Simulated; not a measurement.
**Two states of InNiO$_{3}$**

```
O Ni In
1.0
     1.61101    2.79034    0.00000
    -1.61101    2.79034    0.00000
     0.00000    0.00000   23.43797
O Ni In
12 4 4
Cartesian
  -0.0002 1.8603 1.0090
  -0.0002 1.8603 12.7280
  -0.0002 3.7204 6.8685
  -0.0002 3.7204 18.5875
  -0.0002 1.8603 4.8505
  -0.0002 1.8603 16.5695
  0.0000 3.7206 10.7100
  0.0000 3.7206 22.4290
  0.0000 0.0000 2.9297
  0.0000 0.0000 14.6487
  0.0000 0.0000 8.7892
  0.0000 0.0000 20.5082
  -0.0002 1.8603 2.9297
  -0.0002 1.8603 14.6487
  -0.0002 3.7204 8.7892
  -0.0002 3.7204 20.5082
  0.0000 0.0000 0.0000
  0.0000 0.0000 11.7190
  0.0000 0.0000 5.8595
  0.0000 0.0000 17.5785
```

The numbers come from plane-wave PAW DFT: PBE, with U_eff = 6.49 eV on Ni d (all-electron-ortho-atomic projectors), 420 eV, 6×6×1 (shifted by 0, 0, 0.5 steps) k points, gaussian occupations (width 0.0475 eV). Nothing was relaxed.

State A: Ni13 up, Ni14 down, Ni15 up, Ni16 down (collinear spin). State B: Ni13 up, Ni14 up, Ni15 up, Ni16 up (collinear spin).

Compare the two self-consistent states.

State B is lower by 2.2 meV an atom at zero smearing. So small a gap isn't resolved on this mesh where a state is a metal.

```csv
state,free energy (meV/atom),largest moment in a small sphere (μB),net moment (μB/cell),gap on mesh (eV),pressure (GPa),largest force (eV/Å)
A,2.2,1.34,0.00,metal,26.9,0.87
B,0.0,1.34,4.67,metal,27.0,0.85
```

Origin: a known structure type with other elements, at an estimated volume, so it need not be a known compound. Caveats: the state breaks the symmetry of the cell; another magnetic order, which this cell may not hold, can open a gap; the k mesh is coarse if the cell is a metal; atoms or cell far from equilibrium.

Timing: of two timed runs behind this (inputs of 20 atoms), the shorter took 58 s of wall time and the longer 67 s, on 4 threads (processor not recorded). The program was a development build.
